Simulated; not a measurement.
BaS (rock salt, Fm-3m) at seven volumes, LDA (plane waves, PAW), scaled uniformly. One row is withheld.

```
V (Å³/atom)  P (GPa)  gap on the k-mesh (eV)
-----------  -------  ----------------------
28.059          5.92                    1.70
28.984          3.61                    1.79
29.909             ?                       ?
30.834          0.00                    1.91
31.759         -1.41                    1.97
32.684         -2.60                    2.01
33.609         -3.61                    2.05
```

Fit the shown pressures and predict the withheld one.

P = (3/2)B₀(x^(7/2) − x^(5/2))[1 + (3/4)(B′ − 4)(x − 1)] with x = (V₀/V)^(2/3). Least squares on the six rows gives V₀ = 30.833 Å³/atom, B₀ = 50.8 GPa, B′ = 4.49. At V = 29.909, x = 1.0205 and P = 1.66 GPa. The run itself gave 1.65 GPa.

Do the same for the gap.

A parabola in y = ln(V/V₀) gives E_g = 1.91 + (1.9)y + (-4)y² eV; at y = -0.0304 that is 1.85 eV. The run gave 1.86 eV.

The cell was relaxed with LDA under the symmetry of its start; phonons on a q-mesh show no instability. Spin–orbit coupling is left out wherever it is not named.

Potentials: the later of the program's two PAW sets.
